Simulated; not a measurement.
BaOs₂C₂, a known structure type with other elements, at an estimated volume

```
C Os Ba
1.0
     2.03443    3.52373    0.00000
    -2.03443    3.52373    0.00000
     0.00000    0.00000    6.88189
C Os Ba
2 2 1
Direct
  0.33330 0.33340 0.26410
  0.66670 0.66660 0.73590
  0.33330 0.33340 0.62740
  0.66670 0.66660 0.37260
  0.00000 0.00000 0.00000
```

Method: PBE, no spin polarisation; PAW, plane waves to 420 eV, 7×7×4 Γ-centred mesh, methfessel-paxton occupations (width 0.1611 eV), atoms fixed.

(1) What does the stress say?

(2) Is it stable against the elements?

(3) What happens at the Fermi level?

(4) Where is the largest force?

Origin: a known structure type with other elements, at an estimated volume, so it need not be a known compound. Caveats: many states at the Fermi level without spin polarisation, so a magnetic state may lie lower; atoms or cell far from equilibrium; wide smearing.

## Answers

(1) The pressure is -26.7 GPa (compression positive), so with the atoms held at these fractions the cell would first shrink; the forces are large, so a full relaxation may end otherwise. The principal stresses -29.1, -29.1, -21.9 GPa differ, so its shape would change too.

(2) 1.52 eV an atom against the elements' usual phases (free molecules for gases, crystals otherwise, with no correction for O₂ or N₂), so at this geometry it isn't bound against them. Relaxing would lower it.

(3) It is a metal, with about 6.8 states/eV a cell as the mean within 0.25 eV of the Fermi level, mostly Os d (83 %).

(4) The largest is on C1 (and as large on other atoms): 3.69 eV/Å, components (0.00, 0.00, 3.69). It makes 72° with the line to a nearest neighbour, Os4 at 2.46 Å.

Cost: the run behind this (5 atoms in its input) needed 27 s on one thread (processor not recorded). The program was a development build.
